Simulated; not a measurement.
Total density of states per atom from the unnamed program at the PBEsol level (PAW), in 0.25 eV bins, energy from the Fermi level:

(E (eV), states/eV/atom): (-7.85, 0.24); (-7.60, 0.27); (-7.35, 0.43); (-7.10, 0.56); (-6.85, 1.08); (-6.60, 0.59); (-6.35, 0.35); (-6.10, 0.23); (-5.85, 0.12); (-5.60, 0.08); (-5.35, 0.08); (-5.10, 0.12); (-4.85, 0.19); (-4.60, 0.61); (-4.35, 0.77); (-4.10, 1.43); (-3.85, 1.28); (-3.60, 0.73); (-3.35, 0.65); (-3.10, 0.65); (-2.85, 0.97); (-2.60, 0.64); (-2.35, 0.79); (-2.10, 1.32); (-1.85, 1.04); (-1.60, 0.68); (-1.35, 1.01); (-1.10, 0.57); (-0.85, 1.16); (-0.60, 1.24); (-0.35, 1.10); (-0.10, 0.60); (0.15, 0.55); (0.40, 0.50); (0.65, 0.80); (0.90, 0.99); (1.15, 0.72); (1.40, 0.53); (1.65, 0.50); (1.90, 0.51); (2.15, 0.41); (2.40, 0.37); (2.65, 0.37); (2.90, 0.24); (3.15, 0.27); (3.40, 0.41); (3.65, 0.51); (3.90, 0.57); (4.15, 0.66); (4.40, 0.40); (4.65, 0.30)

Q: Which compound is it?
(A) SiRu2, P4/nmm (Ru on 2a, Ru on 2c, Si on 2c)
(B) ZrN, rock salt
(C) In2O3, corundum
(D) InRu3N, anti-perovskite

A: D, InRu3N, anti-perovskite. Within 0.5 eV of the Fermi level: Ru 4d 91 %. Projections are on Löwdin-orthogonalised atomic valence shells; empty p or d shells of many metals are not among them.

Space group Pm-3m (anti-perovskite). The start of the workflow was typed in or built on a structure type; neither database checked (COD, Materials Project) lists it. Whether it is the stable phase at ambient conditions was not checked. The PBEsol relaxation kept the symmetry of its start; its stability against distortions is not shown here. The workflow began spin-polarised and lost its moments. Spin–orbit coupling is left out wherever it is not named.

Potentials: the earlier of the program's two PAW sets. The files were generated under PBE; for other functionals the program regenerates the frozen cores, and for LDA and PBEsol the local potential too.
